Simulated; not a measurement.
Problem. Ga in space group Cmcm (No. 63; Ga on 8g) is relaxed with DFT-PBEsol with PAW potentials. What lattice parameters of the conventional cell result?

Solution. a = 7.654 Å, b = 4.570 Å, c = 4.544 Å.

Problem. Give the free coordinates with the occupied sites.

Solution. In one choice of origin and axes:

```csv
atom,site,symmetry,x,y,z
Ga,8g,..m,0.1621,0.1725,0.2500
```

The first step of the workflow began from a Materials Project structure, measured or hypothetical; the Crystallography Open Database files this formula in space group No. 63, but the cells were not matched. It is not the phase usual at ambient conditions (space group No. 64). The cell was relaxed with PBEsol under the symmetry of its start; of distortions, only those at the zone centre were tested. Axis ratios of metals converge slowly with the k-mesh, so a and c are less sure than the volume.

Potentials: the later of the program's two PAW sets.
